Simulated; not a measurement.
AlGa$_{3}$As$_{4}$:
```cif
data_AlAs4Ga3
_chemical_formula_sum 'Ga3 As4 Al1'
_space_group_name_H-M_alt 'P-4m2'
_space_group_IT_number 115
_space_group_name_Hall 'P -4 -2'
_cell_length_a 4.00757
_cell_length_b 4.00757
_cell_length_c 11.31147
_cell_angle_alpha 90.000
_cell_angle_beta 90.000
_cell_angle_gamma 90.000
loop_
_atom_site_label
_atom_site_type_symbol
_atom_site_symmetry_multiplicity
_atom_site_Wyckoff_symbol
_atom_site_fract_x
_atom_site_fract_y
_atom_site_fract_z
_atom_site_occupancy
Ga1 Ga 2 e 0.00000 0.00000 0.24960 1
As1 As 2 g 0.00000 0.50000 0.12476 1
Ga2 Ga 1 b 0.50000 0.50000 0.00000 1
As2 As 2 g 0.50000 0.00000 0.37487 1
Al1 Al 1 c 0.50000 0.50000 0.50000 1
```

Relaxed with PBEsol.

**Question.** Give the optical modes at the zone centre with their infrared activity from DFPT, the unnamed program at the PBEsol level (PAW).

**Answer.** Transverse frequencies, without the LO–TO term; a row sums one degenerate level.

```tsv
ω (cm⁻¹)	degeneracy	IR ((D/Å)²/amu)	activity	symmetry
66	2	0.01	IR-inactive	E
70	2	0.01	IR	E
80	2	0.05	IR	E
127	1	0.00	IR-inactive	A1
138	1	0.05	IR	B2
214	1	0.00	IR-inactive	A1
241	1	1.58	IR	B2
244	2	1.37	IR	E
249	2	0.01	IR	E
257	2	13.35	IR	E
265	1	7.05	IR	B2
270	1	0.00	IR-inactive	A1
345	2	12.19	IR	E
376	1	5.69	IR	B2
```

**Question.** How high does the top mode go among those that the LO–TO term moves?

**Answer.** 354 cm⁻¹ for q along x, 354 cm⁻¹ for q along y, 383 cm⁻¹ for q along z.

The start of the workflow was typed in or built on a structure type; neither database checked (COD, Materials Project) lists it. Its standing as an ambient phase is unchecked. The cell was relaxed with PBEsol under the symmetry of its start; whether a distortion lowers the energy is not shown.

Potentials: the earlier of the program's two PAW sets. The files were generated under PBE; for other functionals the program regenerates the frozen cores, and for LDA and PBEsol the local potential too.
